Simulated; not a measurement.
Here is the system:

MnO2:
```
MnO2
1.0
    3.09944    -3.09944     0.00000
    3.09944     3.09944     0.00000
    0.00000     0.00000     2.86105
Mn O
2 4
Direct
  0.00000   0.00000   0.00000
  0.50000   0.50000   0.50000
  0.69524   0.69524   0.00000
  0.80476   0.19524   0.50000
  0.30476   0.30476   0.00000
  0.19524   0.80476   0.50000
```
The run is spin-polarised.

This is the r²SCAN-relaxed structure.

Problem. All from plane-wave PAW r²SCAN, unless another level is named. Predict the magnetic order.

Solution. antiferromagnetic.

Space group P4_2/mnm (rutile). The r²SCAN relaxation kept the symmetry of its start, as lowered by the spin order. The final state is antiferromagnetic, chosen from 5 collinear starts compared on coarse meshes (ties went to the first, and starts can fall back to one state), not a proven ground state. Textbook magnetic order: helical. Other orbital occupations within this spin state were not tried. No Hubbard U is applied.

Potentials: the later of the program's two PAW sets.
